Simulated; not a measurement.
This run works on a proposed trial structure, not on a known crystal.

Input and command of a plane-wave DFT calculation:

```yaml
crystal:
  lattice:
    - [7.8713123481, 0.0, 0.0]
    - [0.0, 7.8713123481, 0.0]
    - [0.0, 0.0, 3.968116295]
  atoms:
    - { symbol: La, position: [0.1792079306, 0.6792079306, 0.5] }
    - { symbol: La, position: [0.8207920694, 0.3207920694, 0.5] }
    - { symbol: La, position: [0.3207920694, 0.1792079306, 0.5] }
    - { symbol: La, position: [0.6792079306, 0.8207920694, 0.5] }
    - { symbol: In, position: [0.0, 0.0, 0.0] }
    - { symbol: In, position: [0.5, 0.5, 0.0] }
    - { symbol: Cu, position: [0.3840390487, 0.8840390487, 0.0] }
    - { symbol: Cu, position: [0.6159609513, 0.1159609513, 0.0] }
    - { symbol: Cu, position: [0.1159609513, 0.3840390487, 0.0] }
    - { symbol: Cu, position: [0.8840390487, 0.6159609513, 0.0] }
basis:
  ecutwfc: 500
kpoints:
  mp_grid: { grid: [4, 4, 8] }
  band_path:
    path:
      - [[0.0, 0.0, 0.0], [0.0, 0.5, 0.0], [0.5, 0.5, 0.0], [0.0, 0.0, 0.0], [0.0, 0.0, 0.5], [0.0, 0.5, 0.5], [0.5, 0.5, 0.5], [0.0, 0.0, 0.5]]
      - [[0.0, 0.5, 0.0], [0.0, 0.5, 0.5]]
      - [[0.5, 0.5, 0.0], [0.5, 0.5, 0.5]]
    npoints: 14
hamiltonian:
  xc: r2scan
scf:
  occupations: { method: gaussian, width: 0.1 }
  n_extra_bands: 25
output:
  forces: true
  stress: true
  eigenvalues: true
  populations: true
  dos: { projected: true, de: 0.02, nscf_kmesh: { grid: [5, 5, 10] } }
  bader: true
  write_density: true
  write_potential: true
  elf: true
  volumetric_format: npy
```

```bash
dft run input.yaml --threads 1 --pin off --max-ram 2560MiB --backend cpu --events-out ev --progress --plain --runs-dir out
```

Processor: Intel(R) Xeon(R) Processor @ 2.50GHz (Skylake/Cascade Lake), 1 thread, on a host shared with other jobs.

Estimate time, memory and problem size.

About 11 min, peak memory 1.8 GiB. It solves 98 bands at 30 k points (after reduction by symmetry) with about 6255 plane waves, in 10 SCF iterations.
